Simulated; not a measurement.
HfB2:
```cif
data_B2Hf
_chemical_formula_sum 'Hf1 B2'
_space_group_name_H-M_alt 'P6/mmm'
_space_group_IT_number 191
_space_group_name_Hall '-P 6 2'
_cell_length_a 3.14507
_cell_length_b 3.14507
_cell_length_c 3.48744
_cell_angle_alpha 90.000
_cell_angle_beta 90.000
_cell_angle_gamma 120.000
loop_
_atom_site_label
_atom_site_type_symbol
_atom_site_symmetry_multiplicity
_atom_site_Wyckoff_symbol
_atom_site_fract_x
_atom_site_fract_y
_atom_site_fract_z
_atom_site_occupancy
Hf1 Hf 1 a 0.00000 0.00000 0.00000 1
B1 B 2 d 0.33333 0.66667 0.50000 1
```

Relaxed with PBE.

### Question
Decompose the optical modes at the zone centre into irreducible representations, and say which are infrared and Raman allowed.

### Answer
Point group 6/mmm: Γ_opt = A2u + B1g + E1u + E2g. Infrared: A2u, E1u. Raman: E2g.

### Question
Assign frequencies (DFPT, the unnamed program at the PBE level (PAW)).

### Answer
E1u 437, A2u 462, B1g 541, E2g 799 cm⁻¹.

Subscripts of B labels follow the axes of the standard setting.

Symmetry was held in the PBE relaxation; of distortions, only those at the zone centre were tested. No spin polarisation was allowed. As this level gives no gap, phonon frequencies hold no LO–TO term and depend on the k-mesh and smearing (Fermi–Dirac, 0.1 eV here). Spin–orbit coupling is left out wherever it is not named.

Potentials: the later of the program's two PAW sets.
